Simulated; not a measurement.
SiSe$_{2}$ (SiS2 type, space group Ibam)

```
SiSe2
1.0
   -3.15068     4.65079     2.92779
    3.15068    -4.65079     2.92779
    3.15068     4.65079    -2.92779
Se Si
4 2
Cartesian
  1.85791   3.45745   2.92779
  1.29277  -1.19334   2.92779
  1.85791   5.84413   0.00000
  1.29277   1.19334   0.00000
  0.00000   0.00000   4.39169
  0.00000   0.00000   1.46390
```

In each cell atom 2 (Se, nearest neighbour Si at 2.289 Å; its periodic images, 5.86 Å or more away, move with it) moves by s·(0.707, 0.707, 0.000) (along Cartesian [110]), the rest being held.

The numbers are results of PBEsol (plane waves to 420 eV, PAW, scalar-relativistic), not measurements. k mesh 6×6×6 (Γ-centred), Fermi-Dirac smearing 0.05 eV. Energies are smeared free energies. F∥ is the force on the atom along that direction. SiSe2 was relaxed with its symmetry unable to fall. The zero of ΔE is the undisplaced structure.

Problem. Give the computed ΔE (eV/cell) and F∥ (eV/Å) at s (Å) = -0.230, -0.184, -0.138, -0.046, 0.092.

Solution. 
| s (Å) | ΔE (eV/cell) | F∥ (eV/Å) |
|---|---|---|
| -0.230 | 0.0390 | 0.346 |
| -0.184 | 0.0248 | 0.272 |
| -0.138 | 0.0139 | 0.202 |
| -0.046 | 0.0016 | 0.067 |
| 0.092 | 0.0063 | -0.139 |

(For displaced atoms, the force is minus the slope of the energy, and its curvature is a force constant, which sets phonon frequencies.)
